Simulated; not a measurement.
# CaNdAu3: a bulk modulus from differences

The cell was found from a structure generator's guess, not taken from experiment.

The calculation used an electronic-structure code, DFT PBE, scalar-relativistic, plane waves, PAW, and for the lanthanide a 4f-in-core norm-conserving potential. Cutoff 660 eV, Γ-centred 6×6×4 mesh (10-atom cell), Gaussian smearing of 0.10 eV, no spin polarisation.

```cif
data_structure
_symmetry_space_group_name_H-M 'P6_3/mmc'
_symmetry_Int_Tables_number 194
_cell_length_a 4.9087
_cell_length_b 4.9087
_cell_length_c 12.0789
_cell_angle_alpha 90.000
_cell_angle_beta 90.000
_cell_angle_gamma 120.000
_cell_volume 252.05
loop_
_atom_site_label
_atom_site_type_symbol
_atom_site_symmetry_multiplicity
_atom_site_Wyckoff_symbol
_atom_site_fract_x
_atom_site_fract_y
_atom_site_fract_z
_atom_site_occupancy
Ca1 Ca 2 d 0.66667 0.33333 0.25000 1
Nd1 Nd 2 a 0.00000 0.00000 0.50000 1
Au1 Au 4 f 0.66667 0.33333 0.62266 1
Au2 Au 2 b 0.00000 0.00000 0.25000 1
```

The cell was set to several volumes, with shape and atoms relaxed at each where symmetry leaves them free. Pressure is positive in compression, and energies count from the lowest row. No row has a gap on its mesh.

| row | V (Å³/atom) | P (GPa) | ΔE (meV/atom) |
| --- | --- | --- | --- |
| 1 | 22.180 | 10.63 | 88.8 |
| 2 | 22.936 | 7.25 | 46.8 |
| 3 | 23.693 | ? | ? |
| 4 | 24.449 | 2.02 | 4.6 |
| 5 | 25.205 | -0.01 | 0.0 |
| 6 | 25.961 | -1.72 | 4.1 |
| 7 | 26.717 | -3.16 | 15.7 |
| 8 | 27.725 | -4.74 | 40.7 |

**Question.** Find B = −V·ΔP/ΔV from rows 4 and 6 and from rows 1 and 2, and from the two its slope B′ and its value B0 at zero pressure.

**Answer.** Rows 4 and 6 give −(24.449 + 25.961)/2 × (-1.72 − (2.02))/(25.961 − 24.449) = 62.3 GPa at a mean pressure of 0.15 GPa. Rows 1 and 2 give −(22.180 + 22.936)/2 × (7.25 − (10.63))/(22.936 − 22.180) = 100.9 GPa at a mean pressure of 8.94 GPa. So B′ = (100.9 − 62.3)/(8.94 − (0.15)) = 4.39 and B0 = 62.3 − 4.39 × (0.15) = 61.6 GPa. A third-order Birch–Murnaghan fit to all the energies gives B0 = 61.8 GPa and B′ = 4.6.

**Question.** Estimate the pressure and energy of row 3.

**Answer.** From row 5, V0 = 25.205 × (1 + (-0.01)/61.6) = 25.201 Å³/atom. Murnaghan's form P = (B0/B′)·[(V0/V)^B′ − 1] gives (61.6/4.39) × [(25.201/23.693)^4.39 − 1] = 4.37 GPa; the computed pressure is 4.41 GPa, so the estimate is off by -0.04 GPa. The work of compression from row 4, with the mean of the two pressures, gives ΔE = 4.6 + (4.37 + 2.02)/2 × (24.449 − 23.693)/160.2 × 1000 = 19.7 meV/atom (1 eV/Å³ = 160.2 GPa); the computed value is 19.6 meV/atom.

Spin–orbit coupling, which can matter for Au, is left out. All volumes keep the k mesh of the relaxed cell. A later test with randomly moved atoms came back to the same energy, though modes that don't fit the test's cell weren't probed.

The lanthanide is trivalent by construction, without f bands, f moments or other valences.

Time and hardware: 9 of the runs behind this (inputs of 10 atoms; 1 unconverged or failed) lasted 65 s to 3.6 min of wall time each (median 88 s), on one thread of Intel Xeon 6975P-C (Granite Rapids). Among them: PBE cell relaxation, 65 s; PBE fixed-volume relaxation (7 runs), 80 s to 1.8 min each. Launch command: `dft run input.yaml --threads 1 --pin off --max-ram 2816MiB --backend cpu --events-out ev --progress --plain --runs-dir out`. The times give a sense of scale, and aren't a controlled comparison. The hosts were shared, so the times are rough. The program was a development build.
